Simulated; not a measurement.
A distorted cell of SnTe (rock salt):

```xyz
2
Lattice="0.0000 3.2046 3.2046 3.2046 0.0000 3.2046 3.2046 3.2046 0.0000" Properties=species:S:1:pos:R:3 pbc="T T T"
Te     0.1600     0.0000     0.4800
Sn     3.2046     3.2046     3.2046
```

Calculation: PBE (plane waves to 420 eV, PAW, scalar-relativistic). k mesh 10×10×10 (Γ-centred), Fermi-Dirac smearing 0.05 eV. Energies are smeared free energies. Stress and pressure are positive under compression. SnTe was relaxed with its symmetry unable to fall. Spin-orbit coupling is left out, though Te is heavy. The PAW data are the program's earlier set.

**Question.** Predict the force on every atom, in eV/Å.

**Answer.** 
```
atom      Fx     Fy      Fz
----  ------  -----  ------
Te1   -0.210  0.000  -1.349
Sn2    0.210  0.000   1.349
```

**Question.** What is the stress tensor (GPa)?

**Answer.** 
```
   1.21     0.00     0.01
   0.00     0.45     0.00
   0.01     0.00     8.41
```
The pressure, a third of the trace, is 3.35 GPa.

**Question.** In it atom 1 sits (0.160, 0.000, 0.480) Å away from its relaxed site. What is its energy relative to the relaxed cell?

**Answer.** 179 meV/cell.

(For displaced atoms, the force is minus the slope of the energy, and its curvature is a force constant, which sets phonon frequencies.)
